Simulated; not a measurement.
## Profile along the Sc–Au line in ScAu (CsCl type)

ScAu (CsCl type), conventional cell a = b = c = 3.320 Å, α = β = γ = 90.00°. The calculation uses the primitive cell of 2 atoms, to which meshes and values per cell refer.

Fields along a shortest Sc–Au line of a {110} plane (2.88 Å), from Sc to Au, interpolated on the slice's grid (step about 0.2 Å). Method: LDA (plane waves to 420 eV, PAW, scalar-relativistic). k mesh 14×14×14. Inside the PAW spheres the values are not all-electron values, and peaks at nuclei hang on which shells count as valence. ScAu is run without spin polarisation. ScAu was relaxed with its symmetry unable to fall. Spin-orbit coupling is left out, though Au is heavy.

| distance from Sc (Å) | valence electron density (e/Å³) | electron localisation function |
|---|---|---|
| 0.00 | 7.40 | x |
| 0.29 | 6.91 | x |
| 0.58 | 3.53 | 0.74 |
| 0.86 | 0.79 | 0.45 |
| 1.15 | 0.24 | 0.11 |
| 1.44 | 0.25 | 0.30 |
| 1.73 | 0.49 | 0.35 |
| 2.02 | 1.66 | 0.42 |
| 2.30 | 5.93 | 0.55 |
| 2.59 | 11.75 | x |
| 2.88 | 15.24 | x |

x: too close to a nucleus for the ELF to mean much.

Density on the Sc–Au line (2.88 Å) at its density minimum, 1.3 Å from Sc: 0.22 e/Å³. ELF at that point: 0.2.
